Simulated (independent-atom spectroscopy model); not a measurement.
# Electron backscattering and penetration of Mg₂C₃

Material: Mg₂C₃, density 2.562 g/cm³ (from a cell in the Crystallography Open Database). Monte Carlo simulation with 6000 electron tracks, free-atom Dirac elastic cross sections and the Joy-Luo stopping power; no straggling, secondaries or channelling.

Beam tilt 45° from the normal.

| beam (keV) | backscatter coefficient | mean exit energy / beam energy | depth holding 99 % of tracks (nm) | median deposition depth (nm) | radius holding 90 % of exits (nm) |
| --- | --- | --- | --- | --- | --- |
| 10 | 0.20 | 0.61 | 930 | 310 | 700 |
| 15 | 0.20 | 0.62 | 1900 | 620 | 1400 |
| 25 | 0.19 | 0.62 | 4600 | 1600 | 3500 |

Run: 0.89 s of CPU time on 1 thread of Intel(R) Xeon(R) Processor @ 2.60GHz (shared host), peak memory 0.87 GiB.
